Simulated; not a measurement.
Na3Bi:
Space group P6₃/mmc (No. 194); a = b = 5.4139 Å, c = 9.6349 Å, α = β = 90.00°, γ = 120.00°

```json
[
 {"atom": "Na", "site": "4f", "symmetry": "3m.", "x": "0.6667", "y": "0.3333", "z": "0.0826"},
 {"atom": "Na", "site": "2b", "symmetry": "-6m2", "x": "0.0000", "y": "0.0000", "z": "0.2500"},
 {"atom": "Bi", "site": "2c", "symmetry": "-6m2", "x": "0.3333", "y": "0.6667", "z": "0.2500"}
]
```

Relaxed with PBEsol.

**Question.** Decompose the optical modes at the zone centre into irreducible representations, and say which are infrared and Raman allowed.

**Answer.** Point group 6/mmm: Γ_opt = A1g + 2A2u + 3B1g + B2u + E1g + 2E1u + 3E2g + E2u. Infrared: A2u, E1u. Raman: A1g, E1g, E2g.

**Question.** Assign frequencies (DFPT, DFT-PBEsol with PAW potentials).

**Answer.** E2g 33, B1g 60, A2u 66, B1g 74, E2u 79, E1u 92, E2g 121, E1g 121, A2u 131, B1g 136, A1g 179, E1u 179, E2g 180, B2u 187 cm⁻¹.

Subscripts of B labels follow the axes of the standard setting.

Space group P6_3/mmc. The workflow started from a Materials Project entry (that database holds measured and hypothetical structures alike); the Crystallography Open Database files this formula in space group No. 194, but the cells were not matched. Whether it is the stable phase at ambient conditions was not checked. The cell was relaxed with PBEsol under the symmetry of its start; its stability against distortions is not shown here. As this level gives no gap, phonon frequencies hold no LO–TO term and depend on the k-mesh and smearing (Fermi–Dirac, 0.1 eV here). Axis ratios of metals converge slowly with the k-mesh, so a and c are less sure than the volume. Spin–orbit coupling is left out wherever it is not named.

Potentials: the earlier of the program's two PAW sets. The files were generated under PBE; for other functionals the program regenerates the frozen cores, and for LDA and PBEsol the local potential too.
